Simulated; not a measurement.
ZnCu2SnS4:
```yaml
crystal:
  lattice:
    - [-2.70701, 2.70701, 5.41051]
    - [2.70701, -2.70701, 5.41051]
    - [2.70701, 2.70701, -5.41051]
  atoms:
    - { symbol: Cu, position: [0.00000, 0.00000, 0.00000] }
    - { symbol: Cu, position: [0.75000, 0.25000, 0.50000] }
    - { symbol: Zn, position: [0.25000, 0.75000, 0.50000] }
    - { symbol: Sn, position: [0.50000, 0.50000, 0.00000] }
    - { symbol: S, position: [0.63518, 0.62871, 0.52216] }
    - { symbol: S, position: [0.10655, 0.11302, 0.47784] }
    - { symbol: S, position: [0.37129, 0.89345, 0.00647] }
    - { symbol: S, position: [0.88698, 0.36482, 0.99353] }
```

Relaxed with r²SCAN.

Give charges and volumes of the independent atoms from Bader basins, with the unnamed program at the r²SCAN level (PAW).



```json
[
 {"atom": "Cu1", "Bader charge (e)": "+0.54", "Bader volume (Å³)": "13.9"},
 {"atom": "Cu2", "Bader charge (e)": "+0.54", "Bader volume (Å³)": "13.9"},
 {"atom": "Zn3", "Bader charge (e)": "+0.94", "Bader volume (Å³)": "13.1"},
 {"atom": "Sn4", "Bader charge (e)": "+1.53", "Bader volume (Å³)": "18.6"},
 {"atom": "S5", "Bader charge (e)": "-0.89", "Bader volume (Å³)": "24.8"}
]
```

Space group I-4. The cell was relaxed with r²SCAN under the symmetry of its start. The run is not spin-polarised. Spin–orbit coupling is left out wherever it is not named.

Potentials: the later of the program's two PAW sets.
